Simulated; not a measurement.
Input:

Input:
```yaml
crystal:
  lattice:
    - [8.318743389, 0.0, 0.0]
    - [0.0, 10.4689051742, 0.0]
    - [0.0, 0.0, 4.7999165545]
  atoms:
    - { symbol: Hg, position: [0.5, 0.5, 0.0] }
    - { symbol: Hg, position: [0.0, 0.0, 0.0] }
    - { symbol: Cs, position: [0.3928446046, 0.8330213556, 0.5] }
    - { symbol: Cs, position: [0.6071553954, 0.1669786444, 0.5] }
    - { symbol: Cs, position: [0.8928446046, 0.6669786444, 0.5] }
    - { symbol: Cs, position: [0.1071553954, 0.3330213556, 0.5] }
    - { symbol: Se, position: [0.2320625878, 0.5936143113, 0.0] }
    - { symbol: Se, position: [0.7679374122, 0.4063856887, 0.0] }
    - { symbol: Se, position: [0.7320625878, 0.9063856887, 0.0] }
    - { symbol: Se, position: [0.2679374122, 0.0936143113, 0.0] }
kpoints:
  mp_grid: { grid: [4, 3, 6] }
  band_path:
    path:
      - [[0.0, 0.0, 0.0], [0.5, 0.0, 0.0], [0.5, 0.5, 0.0], [0.0, 0.5, 0.0], [0.0, 0.0, 0.0], [0.0, 0.0, 0.5], [0.5, 0.0, 0.5], [0.5, 0.5, 0.5], [0.0, 0.5, 0.5], [0.0, 0.0, 0.5]]  # Γ-X-S-Y-Γ-Z-U-R-T-Z
      - [[0.5, 0.0, 0.0], [0.5, 0.0, 0.5]]  # X-U
      - [[0.0, 0.5, 0.0], [0.0, 0.5, 0.5]]  # Y-T
      - [[0.5, 0.5, 0.0], [0.5, 0.5, 0.5]]  # S-R
      - [VBM, CBM]
    npoints: 9
hamiltonian:
  xc: r2scan
  pseudopotentials: { kind: paw }
scf:
  n_extra_bands: 20
  convergence: { dr2_threshold: 0.0000000001 }
  occupations: { method: fixed }
checkpoint: { write: static.run }
output:
  forces: true
  stress: true
  eigenvalues: true
  cutoff_correction: 700 eV
  dos:
    e_range: [-15.0, 12.0]
    de: 0.05
    nscf_kmesh: { grid: [5, 4, 9] }
    projected: { site_lists: { cell: [Cs, Hg, Se] } }
```

Output (shortened):

```
Pseudopotential: Hg, paw, valence charge 20
Pseudopotential: Cs, paw, valence charge 9
Pseudopotential: Se, paw, valence charge 16
Functional definition: r2SCAN
Crystal: 10 atoms, lattice volume = 418.016 Å³
Basis set: ecut = 500 eV, 10573 PW (Γ), exchange–correlation on 256×320×144 points (64 copies of the dense FFT grid, shifted against one another)
Bands: 90, of which v1, the nominal top of the filled ones, is band 70 counted from 1 (69 counted from 0)
Symmetry: 8 space group operations
Space group: Pbam (ITA 55), of the structure as read, at distance tolerance 7.5e-5 Å
k-points: 24 of 72
SCF iter   1: F=—  HF=-72322.316026 eV  |F-HF|=—  |Δ(HF+E_count)|=         —  Δρ=4.10e-3  dr2=8.22e-2  dr2_τ=5.04e-2  ethr=1.77e-3  ⟨swp⟩=4.9  Hψ=7201  notcnv=0  defer=423
preconditioner: auto → Resta (q_TF=auto, 2.274 Å⁻¹)
SCF iter   2: F=—  HF=-72322.359720 eV  |F-HF|=—  |Δ(HF+E_count)|=   4.37e-2  Δρ=1.79e-3  dr2=1.12e-2  dr2_τ=1.64e-3  ethr=5.87e-5  ⟨swp⟩=2.9  Hψ=3545  notcnv=0  defer=429
SCF iter   3: F=—  HF=-72322.358382 eV  |F-HF|=—  |Δ(HF+E_count)|=   1.34e-3  Δρ=6.16e-4  dr2=1.41e-3  dr2_τ=1.16e-4  ethr=7.99e-6  ⟨swp⟩=2.9  Hψ=2896  notcnv=0  defer=432
SCF iter   4: F=—  HF=-72322.358401 eV  |F-HF|=—  |Δ(HF+E_count)|=   1.90e-5  Δρ=1.91e-4  dr2=1.34e-4  dr2_τ=1.49e-5  ethr=1.01e-6  ⟨swp⟩=2.0  Hψ=3343  notcnv=0  defer=432
SCF iter   5: F=—  HF=-72322.358443 eV  |F-HF|=—  |Δ(HF+E_count)|=   4.17e-5  Δρ=6.30e-5  dr2=1.93e-5  dr2_τ=1.42e-6  ethr=9.59e-8  ⟨swp⟩=2.0  Hψ=3289  notcnv=0  defer=380
SCF iter   6: F=—  HF=-72322.358449 eV  |F-HF|=—  |Δ(HF+E_count)|=   6.12e-6  Δρ=1.36e-5  dr2=8.50e-7  dr2_τ=7.71e-8  ethr=1.38e-8  ⟨swp⟩=2.0  Hψ=2671  notcnv=0  defer=359
SCF iter   7: F=—  HF=-72322.358578 eV  |F-HF|=—  |Δ(HF+E_count)|=   1.29e-4  Δρ=3.42e-6  dr2=1.05e-7  dr2_τ=7.06e-9  ethr=6.07e-10  ⟨swp⟩=2.0  Hψ=3338  notcnv=0  defer=353
SCF iter   8: F=—  HF=-72322.358578 eV  |F-HF|=—  |Δ(HF+E_count)|=   2.47e-8  Δρ=1.10e-6  dr2=7.26e-9  dr2_τ=1.92e-10  ethr=7.52e-11  ⟨swp⟩=2.0  Hψ=3295  notcnv=0  defer=353
SCF iter  10: F=-72322.358578 eV  HF=-72322.358578 eV  |F-HF|=1.46e-11  |Δ(HF+E_count)|=  2.91e-10  Δρ=3.94e-8  dr2=7.06e-12  dr2_τ=3.39e-13  ethr=1.00e-12  ⟨swp⟩=17.3  Hψ=14331  notcnv=0
SCF 1 converged in 10 iterations: F = -72322.358578 eV  dr2 = 7.06e-12
NSCF: frozen V_eff on 64 k-points
NSCF: frozen V_eff on 64 k-points
NSCF: frozen V_eff on 64 k-points
NSCF: frozen V_eff on 64 k-points
NSCF: frozen V_eff on 10 k-points
NSCF: frozen V_eff on 19 k-points
NSCF: frozen V_eff on 18 k-points
NSCF: frozen V_eff on 10 k-points
NSCF: frozen V_eff on 18 k-points
NSCF: frozen V_eff on 3 k-points
NSCF: frozen V_eff on 11 k-points
NSCF: frozen V_eff on 122 k-points
NSCF: frozen V_eff on 45 k-points
SCF converged after 10 iterations
Free energy (F): -72322.358578 eV
Harris-Foulkes:  -72322.358578 eV  (|F-HF|=1.46e-11)
Internal energy: -72322.358578 eV  (E = F + TS)
E sigma→0 (E₀):  -72322.358578 eV
Estimated correction to a cutoff of 700 eV: -0.005647 eV
Fermi energy:    4.551977 eV
--- Per-component energies (eV) ---
  E_band       = -3094.984326
  E_kinetic    = 2253.732505
  E_local      = -21828.738275  (includes V_loc(G=0)·N_el)
  E_nonlocal   = -2118.296415
  E_hartree    = 10119.893146
  E_xc         = -1462.418527
  E_vxc        = -1558.792902  (∫ρ·V_xc dr)
  E_paw        = -48015.468871  (= ΣΔE_a)
  E_vpaw       = -171.932623  (= ΣTr[D̂ρ^β])
  E_aug_tail   = -0.000079  (compensation charges beyond the density's cutoff)
  E_vtau       = 89.257263  (kinetic-family band-sum trace: ∫τ·v_τ [+ j·A + Jᵃ·Aᵃ] dr)
  E_ewald      = -11263.904643
  E_core_change = -7.157420  (= ΣΔE_core)
  E_smearing   =  0.000000  (= −TS)
  E_closure    = 0.000000  (closes the sum)
  Σ components = -72322.358578   (vs F -72322.358578, Δ=0.00e0)
  [band-id]    e_kinetic+e_local+e_nonlocal+2·e_hartree+e_vxc+e_vpaw+e_augmentation_tail+e_vtau = -3094.984233   (vs E_band -3094.984326, Δ=9.24e-5)
--- Forces (eV/Å), atoms counted from 1 ---
  atom   1  Hg     0.00000000     0.00000000     0.00000000
  atom   2  Hg     0.00000000     0.00000000     0.00000000
  atom   3  Cs     0.00026661     0.00014699     0.00000000
  atom   4  Cs    -0.00026661    -0.00014699     0.00000000
  atom   5  Cs     0.00026661    -0.00014699     0.00000000
  atom   6  Cs    -0.00026661     0.00014699     0.00000000
  atom   7  Se    -0.00043015    -0.00054375     0.00000000
  atom   8  Se     0.00043015     0.00054375     0.00000000
  atom   9  Se    -0.00043015     0.00054375     0.00000000
  atom  10  Se     0.00043015    -0.00054375     0.00000000
  max |Σ_I F_I| component: 0.0 eV/Å
--- Stress (GPa, compression-positive) ---
        0.001421       0.000000       0.000000
        0.000000      -0.001847       0.000000
        0.000000       0.000000      -0.001214
  P = ⅓ Tr σ = -0.0005 GPa (-0.005 kbar)
--- Band table (eV; the first three rows and the last of 24) ---
  k-point 0: bands = ["-112.2259", "-112.2259", "-60.1461", "-60.1461", "-60.0015", "-60.0015", "-60.0009", "-60.0009", "-42.2006", "-42.2006", "-42.1992", "-42.1992", "-42.1436", "-42.1436", "-42.1435", "-42.1435", "-42.1427", "-42.1427", "-42.1426", …
  k-point 1: bands = ["-112.2259", "-112.2259", "-60.1461", "-60.1461", "-60.0015", "-60.0015", "-60.0009", "-60.0009", "-42.2006", "-42.2006", "-42.1992", "-42.1992", "-42.1436", "-42.1436", "-42.1435", "-42.1435", "-42.1427", "-42.1427", "-42.1426", …
  k-point 2: bands = ["-112.2259", "-112.2259", "-60.1461", "-60.1461", "-60.0015", "-60.0015", "-60.0009", "-60.0009", "-42.2006", "-42.2006", "-42.1992", "-42.1992", "-42.1436", "-42.1436", "-42.1435", "-42.1435", "-42.1427", "-42.1427", "-42.1426", …
  k-point 23: bands = ["-112.2259", "-112.2259", "-60.1461", "-60.1461", "-60.0015", "-60.0015", "-60.0009", "-60.0009", "-42.2006", "-42.2006", "-42.1992", "-42.1992", "-42.1436", "-42.1436", "-42.1435", "-42.1435", "-42.1427", "-42.1427", "-42.1426", …
```

Cost: about 24 core-minutes (a rough figure) on shared cores.

The workflow started from an entry of the Crystallography Open Database (COD, 100 K). Whether it is the stable phase at ambient conditions was not checked. The r²SCAN relaxation kept the symmetry of its start; its stability against distortions is not shown here. Scalar-relativistic: spin–orbit coupling is off unless named, which matters more the heavier the elements.

Potentials: the later of the program's two PAW sets.

The program is a plane-wave DFT code.
